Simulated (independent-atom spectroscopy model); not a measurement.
## Cr₅B₃: electron backscattering and penetration

Material: Cr₅B₃, density 6.727 g/cm³ (from a DFT-relaxed cell). Simulated by single-scattering Monte Carlo in a thick homogeneous target (6000 tracks per energy, so values carry statistical noise): Dirac partial-wave elastic cross sections of free atoms and continuous slowing down by the Joy-Luo formula, without straggling or secondary electrons. Tracks are followed down to 3 % of the beam energy or 100 eV, whichever is larger.

Beam tilt 0° from the normal.

```tsv
beam (keV)	backscatter coefficient	mean exit energy / beam energy	depth holding 99 % of tracks (nm)	median deposition depth (nm)	radius holding 90 % of exits (nm)
2	0.26	0.66	33	11	17
3	0.25	0.66	61	20	33
7	0.25	0.66	240	77	130
```

Run: 0.34 s of CPU time on 1 thread of Intel(R) Xeon(R) Processor @ 2.60GHz (shared host), peak memory 0.87 GiB.
